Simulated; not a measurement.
**ZrS₃: structures and their energies**

8 relaxations of ZrS3 ended in 8 distinct structures. All values below come from r2SCAN (plane waves to 500 eV, PAW, scalar-relativistic).

```tsv
#	space group	Pearson	type	E − E(lowest) (eV/atom)	V (Å³/atom)	gap (eV, no SOC)	runs ending here	spin order
1	P2₁/m	mP8	–	0.000	21.69	1.49	1	non-magnetic
2	C2/m	mS16	–	0.265	22.62	1.00	1	non-magnetic
3	P6₃/mmc	hP8	–	0.50	30.93	0.00	1	non-magnetic
4	R-3c	hR8	–	0.54	18.01	0.00	1	non-magnetic
5	R32	hR8	–	0.67	24.99	0.00	1	non-magnetic
6	P6₃/mmc	hP8	AFLOW prototype AB3_hP8_194_c_bf (D0_18, as in Na3As)	0.68	18.24	0.00	1	non-magnetic
7	R-3m	hR8	–	0.722	35.47	0.34	1	ferromagnetic
8	P4/mmm	tP4	AFLOW prototype AB3_tP4_123_a_ce (L6_0, as in Ti3Cu)	1.13	16.77	0.00	1	non-magnetic
```

P2₁/m, mP8, non-magnetic is the lowest among the structures calculated here.

ZrS$_{3}$ is modelled in the monoclinic space group P2₁/m (No. 11), Pearson symbol mP8. Conventional cell: a = 5.1848 Å, b = 3.6496 Å, c = 9.2477 Å, α = γ = 90.00°, β = 97.40°. Zr on 2e sees 8 S at 2.610–2.744 Å. S1 on 2e has 2 Zr at 2.610 Å and 2 Zr at 2.743 Å. S2 on 2e has 1 S at 2.067 Å and 2 Zr at 2.620 Å (trigonal pyramidal). S3 on 2e is coordinated by 1 S at 2.067 Å and 2 Zr at 2.619 Å (trigonal pyramidal). (Neighbours: up to the widest gap in distance over summed covalent radii, below 1.35, at either atom; cation-cation and far metal-metal contacts left out.)

 1 generated cell of layers, chains or molecules, poorly bound without dispersion, is left out. Each run could gain symmetry but not lose that of its start, so entries can be saddle points. Structure 1 is the known layered structure of ZrS₃ (ZrSe₃ type), reached from a generated start. The others are hypothetical cells, placed on structure types or drawn at random. Each structure is listed in the lowest spin state found for it. Stability against other compositions is not checked here. Static energies at zero pressure. Spin states reached: non-magnetic, ferromagnetic; non-magnetic ones ran without spin or lost their moments; spin orders were not searched systematically. Without a van der Waals term the distances between weakly bound units are poorly fixed.
